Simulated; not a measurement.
An input:

Input:
```yaml
crystal:
  lattice:
    - [2.7000001774, 0.0, 0.0]
    - [-1.3500000887, 2.3382687439, 0.0]
    - [0.0, 0.0, 4.2768]
  atoms:
    - { symbol: Ru, position: [0.3333333333, 0.6666666667, 0.75] }
    - { symbol: Ru, position: [0.6666666667, 0.3333333333, 0.25] }
kpoints:
  mp_grid: { grid: [14, 14, 8] }
basis: { xc_grid: 2 }
hamiltonian:
  xc: pbesol
  pseudopotentials: { kind: paw }
scf:
  occupations: { method: gaussian, width: 0.1 }
relax:
  f_tol: 0.02
  max_steps: 150
  cell: {}
output: { eigenvalues: true }
```

Q: How many symmetry operations and irreducible k-points will the run report?

A: 24 operations, 120 of 1568 k-points.

Q: With a cutoff of 420 eV, how many plane waves at Γ?

A: 537.

It took about 20 core-seconds (a rough figure) on shared server cores.

Space group P6_3/mmc (hcp (Mg type)). The PBEsol relaxation kept the symmetry of its start. No spin polarisation was allowed.

Potentials: the later of the program's two PAW sets.

The program is a plane-wave DFT code.
